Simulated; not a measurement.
Cr2N (anti-CdI2 type) was relaxed and computed twice (plane waves, PAW), once with PBE and once with PBEsol.

```json
[
 {"": "cell", "run 1": "a = b = 2.833 Å, c = 4.223 Å, α = β = 90.00°, γ = 120.00°", "run 2": "a = b = 2.8026 Å, c = 4.1754 Å, α = β = 90.00°, γ = 120.00°"},
 {"": "ΔH_f (eV/atom)", "run 1": "-0.24", "run 2": "-0.38"},
 {"": "B₀ by P(V) fit (GPa)", "run 1": "228", "run 2": "249"}
]
```

### Question
Which run used which functional?

### Answer
Run 1 is PBE, run 2 is PBEsol.

Constructed cells (a structure type filled with these elements, in neither database checked): Cr2N, anti-CdI2 type. Began spin-polarised and lost the moments: Cr2N, anti-CdI2 type with PBE; Cr2N, anti-CdI2 type with PBEsol. All cells were relaxed under the symmetry of their starts (and spin orders); stability against distortions was not tested throughout.

Potentials: the earlier of the program's two PAW sets. The files were generated under PBE; for other functionals the program regenerates the frozen cores, and for LDA and PBEsol the local potential too.

The program is a plane-wave DFT code.

Formation energies count from the lowest solids of the elements computed at the same level, not from gases.
